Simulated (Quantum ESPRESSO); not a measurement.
pw.x input (Quantum ESPRESSO 7.5; PBEsol, PseudoDojo standard norm-conserving files, scalar-relativistic):

```
&CONTROL
  calculation = 'scf'
  pseudo_dir = './pseudo'
  outdir = './out'
  tprnfor = .true.
  tstress = .true.
/
&SYSTEM
  ibrav = 0
  nat = 10
  ntyp = 3
  ecutwfc = 88.0
  ecutrho = 352.0
  occupations = 'smearing'
  smearing = 'fd'
  degauss = 0.002
  nbnd = 48
/
&ELECTRONS
  conv_thr = 1e-09
/
ATOMIC_SPECIES
F 18.9984 F.upf
Na 22.9898 Na.upf
Mg 24.3050 Mg.upf
CELL_PARAMETERS angstrom
  1.486165000000  -4.951460000000   0.000000000000
  1.486165000000   4.951460000000   0.000000000000
  0.000000000000   0.000000000000   7.291140000000
ATOMIC_POSITIONS crystal
F   0.627880000000   0.372120000000   0.941850000000
F   0.372120000000   0.627880000000   0.058150000000
F   0.372120000000   0.627880000000   0.441850000000
F   0.627880000000   0.372120000000   0.558150000000
F   0.072060000000   0.927940000000   0.250000000000
F   0.927940000000   0.072060000000   0.750000000000
Na   0.744100000000   0.255900000000   0.250000000000
Na   0.255900000000   0.744100000000   0.750000000000
Mg   0.000000000000   0.000000000000   0.000000000000
Mg   0.000000000000   0.000000000000   0.500000000000
K_POINTS automatic
10 10 4 0 0 0
```

End of the output:

```

[...]
     the Fermi energy is     7.5634 ev
!    total energy              =    -715.78786112 Ry
     estimated scf accuracy    <          6.5E-10 Ry
     smearing contrib. (-TS)   =       0.00000000 Ry
     internal energy E=F+TS    =    -715.78786112 Ry
     The total energy is F=E-TS. E is the sum of the following terms:
     one-electron contribution =    -383.18102966 Ry
     hartree contribution      =     221.50567918 Ry
     xc contribution           =    -124.12844754 Ry
     ewald contribution        =    -429.98406311 Ry
     convergence has been achieved in   9 iterations
     Forces acting on atoms (cartesian axes, Ry/au):
     atom    1 type  1   force =     0.00000000   -0.00083559   -0.00005120
     atom    2 type  1   force =     0.00000000    0.00083559    0.00005120
     atom    3 type  1   force =     0.00000000    0.00083559   -0.00005120
     atom    4 type  1   force =     0.00000000   -0.00083559    0.00005120
     atom    5 type  1   force =     0.00000000   -0.00045333    0.00000000
     atom    6 type  1   force =     0.00000000    0.00045333    0.00000000
     atom    7 type  2   force =     0.00000000   -0.00023980    0.00000000
     atom    8 type  2   force =     0.00000000    0.00023980   -0.00000000
     atom    9 type  3   force =     0.00000000    0.00000000    0.00000000
     atom   10 type  3   force =    -0.00000000   -0.00000000    0.00000000
     Total force =     0.001825     Total SCF correction =     0.000018
     Computing stress (Cartesian axis) and pressure
          total   stress  (Ry/bohr**3)                   (kbar)     P=       23.82
   0.00016509   0.00000000   0.00000000           24.29        0.00        0.00
   0.00000000   0.00015949   0.00000000            0.00       23.46        0.00
   0.00000000   0.00000000   0.00016123            0.00        0.00       23.72
```
In a gapped system the printed Fermi energy is only some level inside the gap.

Geometry of the Materials Project entry, not relaxed at this level.
